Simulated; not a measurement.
Consider the following.

InP:
Space group P6₄22 (No. 181); a = b = 4.1382 Å, c = 9.3510 Å, α = β = 90.00°, γ = 120.00°

```json
[
 {"atom": "In", "site": "3c", "symmetry": "222", "x": "0.5000", "y": "0.0000", "z": "0.0000"},
 {"atom": "P", "site": "3d", "symmetry": "222", "x": "0.5000", "y": "0.0000", "z": "0.5000"}
]
```

This is the r²SCAN-relaxed structure.

**Question.** All from the unnamed program at the r²SCAN level (PAW), unless another level is named. Give the Bader charges.

**Answer.** In +0.96, P -0.96 e.

Space group P6_422. The start of the workflow was typed in or built on a structure type; neither database checked (COD, Materials Project) lists it. It is not the phase usual at ambient conditions (space group No. 216). The r²SCAN relaxation kept the symmetry of its start; whether a distortion lowers the energy is not shown.

Potentials: the later of the program's two PAW sets.
